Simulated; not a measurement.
A starting guess for Cd:

```
CELL_PARAMETERS angstrom
      2.98000     0.00000     0.00000
     -1.49000     2.58076     0.00000
      0.00000     0.00000     5.62028
ATOMIC_POSITIONS crystal
  Cd 0.33333 0.66667 0.75000
  Cd 0.66667 0.33333 0.25000
```

Question: What pressure does PBE+D3(BJ) (plane waves, PAW) find here?

Answer: -0.6 GPa.

Question: Cell and atoms are relaxed under the start's symmetry. What changes?

Answer: The volume shrinks by 1.6 % and the energy changes by -2 meV/atom; space group P6_3/mmc. Structure at the end of this first relaxation, on a coarse k-mesh:
```
CELL_PARAMETERS angstrom
      2.98621     0.00000     0.00000
     -1.49311     2.58613     0.00000
      0.00000     0.00000     5.50510
ATOMIC_POSITIONS crystal
  Cd 0.33333 0.66667 0.75000
  Cd 0.66667 0.33333 0.25000
```

The PBE+D3(BJ) relaxation kept the symmetry of its start. The pairwise dispersion correction was not fitted to metals.

Potentials: the later of the program's two PAW sets.
